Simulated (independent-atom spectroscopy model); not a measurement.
X-ray reflectivity of GaN / TiO₂ / MgF₂ / BaTiO₃ / InP

Simulated: specular X-ray reflectivity by Parratt recursion with Névot-Croce roughness and Henke factors; no beam divergence or background; θ is the grazing angle of incidence, not 2θ. Photon energy 6930.3 eV; layers from the top.

```
 layer  density (g/cm³)  thickness (nm)  roughness of its top (nm)
   GaN             5.27            4.32                       0.22
  TiO₂             3.81            13.4                       0.76
  MgF₂             2.97            29.9                       0.32
BaTiO₃             5.94             2.2                       0.73
   InP             4.81       substrate                       0.73
```

(θ (°), log₁₀ R): (0.070, -0.01), (0.090, -0.01), (0.110, -0.01), (0.130, -0.01), (0.150, -0.01), (0.170, -0.02), (0.190, -0.02), (0.210, -0.03), (0.230, -0.03), (0.250, -0.04), (0.270, -0.05), (0.290, -0.08), (0.310, -0.16), (0.330, -0.18), (0.350, -0.77), (0.370, -0.42), (0.390, -0.67), (0.410, -1.42), (0.430, -1.12), (0.450, -0.99), (0.470, -1.28), (0.490, -1.66), (0.510, -1.32), (0.530, -1.17), (0.550, -1.31), (0.570, -1.70), (0.590, -1.89), (0.610, -1.64), (0.630, -1.60), (0.650, -1.86), (0.670, -2.44), (0.690, -2.29), (0.710, -1.94), (0.730, -1.91), (0.750, -2.18), (0.770, -2.58), (0.790, -2.35), (0.810, -2.10), (0.830, -2.10), (0.850, -2.38)

The reflectivity stays below one half from 0.35° on. Away from its ends the grid shows 6 minima deeper than 0.02 in log₁₀ R, and log₁₀ R is -2.4 at 0.85°.
